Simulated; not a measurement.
EuCd:
```yaml
crystal:
  lattice:
    - [3.91309, 0.00000, 0.00000]
    - [0.00000, 3.91309, 0.00000]
    - [0.00000, 0.00000, 7.82267]
  atoms:
    - { symbol: Eu, position: [0.50000, 0.50000, 0.00000] }
    - { symbol: Cd, position: [0.00000, 0.00000, 0.75000] }
    - { symbol: Eu, position: [0.50000, 0.50000, 0.50000] }
    - { symbol: Cd, position: [0.00000, 0.00000, 0.25000] }
```

Relaxed with r²SCAN. The run started spin-polarised and ended antiferromagnetic, with ferromagnetic Eu layers alternating along c, so both spins have the same levels. Special points in fractions of this cell's reciprocal vectors: Γ (0.000, 0.000, 0.000); X (0.000, 0.500, 0.000); M (0.500, 0.500, 0.000); Z (0.000, 0.000, 0.500); R (0.000, 0.500, 0.500); A (0.500, 0.500, 0.500).

List the band energies nearest the Fermi level at these points for r²SCAN in a plane-wave PAW code.

In eV from the Fermi level; about four levels below and three above (degenerate sets whole), none deeper than 8.9 eV; points with the same levels are listed once.

```
k                            below           above
---  -----------------------------  --------------
Γ ↑        -0.43 -0.43 -0.39 -0.39  0.67 1.05 1.93
X ↑        -0.47 -0.40 -0.39 -0.34  0.21 0.24 0.90
M ↑        -0.46 -0.46 -0.41 -0.33  0.11 0.21 0.21
Z ↑  -0.43 -0.43 -0.39 -0.39 -0.26  0.11 0.68 1.88
R ↑        -0.45 -0.39 -0.34 -0.32  0.93 1.20 1.48
A ↑        -0.43 -0.33 -0.17 -0.17  2.21 2.31 2.89
```

Space group Pm-3m (CsCl type). The workflow started from a Materials Project entry (that database holds measured and hypothetical structures alike); the Crystallography Open Database copy checked does not list it. Its standing as an ambient phase is unchecked. The cell was relaxed with r²SCAN under the symmetry of its start, as lowered by the spin order; whether a distortion lowers the energy is not shown. The final state is antiferromagnetic, chosen from 3 collinear starts compared on coarse meshes (ties went to the first, and starts can fall back to one state), not a proven ground state. Caveat: open 4f shells can settle in a state that is not the lowest. Other orbital occupations within this spin state were not tried. No Hubbard U is applied. Point labels and valley counts follow the cell and symmetry of the run, lower than the named group. Spin–orbit coupling is left out wherever it is not named.

Potentials: the later of the program's two PAW sets.
